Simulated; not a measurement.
The relaxed structure here is a generated cell of CoO: the first start was made by placing the elements on the sites of a structure type, and the end was not matched to a known phase here, so it may be hypothetical. Known forms of CoO include space group No. 225.

The end point of a relaxation of CoO. Space group Pm-3m (No. 221), CsCl type. All values below come from PBEsol (plane waves to 420 eV, PAW, scalar-relativistic).

```cif
data_CoO
_chemical_formula_sum 'O1 Co1'
_space_group_name_H-M_alt 'P 1'
_space_group_IT_number 1
_cell_length_a 2.57290
_cell_length_b 2.57290
_cell_length_c 2.57290
_cell_angle_alpha 90.000
_cell_angle_beta 90.000
_cell_angle_gamma 90.000
loop_
_space_group_symop_operation_xyz
  'x, y, z'
loop_
_atom_site_label
_atom_site_type_symbol
_atom_site_fract_x
_atom_site_fract_y
_atom_site_fract_z
_atom_site_occupancy
O1 O 0.00000 0.00000 0.00000 1
Co1 Co 0.50000 0.50000 0.50000 1
```

What is the computed band gap (PBEsol)?

No gap: a half-metal at this level (one spin channel is gapped at the Fermi level).

Predict the magnetic moment from PBEsol.

Net 1.50 μB/atom, ferromagnetic.

Spin state reached: ferromagnetic (net 1.50 μB/atom), from parallel starting moments; other spin orders were not run from this start. Real CoO is an antiferromagnetic insulator. The d or f electrons are treated with no Hubbard U. A magnetic insulating state can be missed without it.

The run could not lower the symmetry of its start; a shaken copy of this end point relaxes with PBEsol to P6₃/mmc (No. 194), 0.42 eV/atom lower.
